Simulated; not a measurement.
TaS₂ (CdI2 type, space group No. 164) under volume change, r²SCAN+D4 (plane waves, PAW), shape and atoms relaxed at each volume.

```
V (Å³/atom)  E − E(relaxed) (meV/atom)  P (GPa)
-----------  -------------------------  -------
17.940                            23.4     4.98
18.531                             9.2     2.82
19.122                             2.0     1.18
19.714                             0.0     0.00
20.305                             1.6    -0.79
20.897                             5.4    -1.29
21.488                            10.4    -1.46
```

Problem. What does a third-order Birch–Murnaghan fit give for V₀, B₀ and B′?

Solution. V₀ = 19.72 Å³/atom, B₀ = 31.4 GPa, B′ = 12.1.

Space group P-3m1 (CdI2 type). The r²SCAN+D4 relaxation kept the symmetry of its start; of distortions, only those at the zone centre were tested. No spin polarisation was allowed. Scalar-relativistic: spin–orbit coupling is off unless named, which matters more the heavier the elements.

Potentials: the later of the program's two PAW sets.
